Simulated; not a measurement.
Phonons of hypothetical Be (diamond) at Γ, L = (0.5, 0.0, 0.0), X = (0.5, 0.5, 0.0).

hypothetical Be (diamond)

```yaml
crystal:
  lattice:
    - [0.00000, 2.44869, 2.44869]
    - [2.44869, 0.00000, 2.44869]
    - [2.44869, 2.44869, 0.00000]
  atoms:
    - { symbol: Be, position: [0.75000, 0.75000, 0.75000] }
    - { symbol: Be, position: [0.50000, 0.50000, 0.50000] }
```

Calculation: PBE (plane waves to 420 eV, PAW, scalar-relativistic). Harmonic phonons by density-functional perturbation theory on a 16×16×16 k mesh, in cm⁻¹ and rounded to 5; i marks imaginary ones, q is in fractions of the reciprocal vectors of the cell shown, and the three acoustic modes at Γ are left out. The program warned that its band solver left a few bands short of their tolerance. Be was placed on the diamond prototype; in this space group it isn't among the measured cells at hand, so it is a hypothetical phase, unless it forms under other conditions; the measured ambient cells at hand have space group No. 194. Be was relaxed with its symmetry unable to fall.

```
q                                wavenumbers (cm⁻¹)
-------------------  ------------------------------
Γ                                          505 (×3)
L = (0.5, 0.0, 0.0)  345i, 260i (×2), 460, 525 (×2)
X = (0.5, 0.5, 0.0)   420i (×2), 160 (×2), 535 (×2)
```

The structure is unstable at this level: the lowest mode is 420i cm⁻¹ at X = (0.5, 0.5, 0.0).

Highest mode: 535 cm⁻¹ at X = (0.5, 0.5, 0.0).
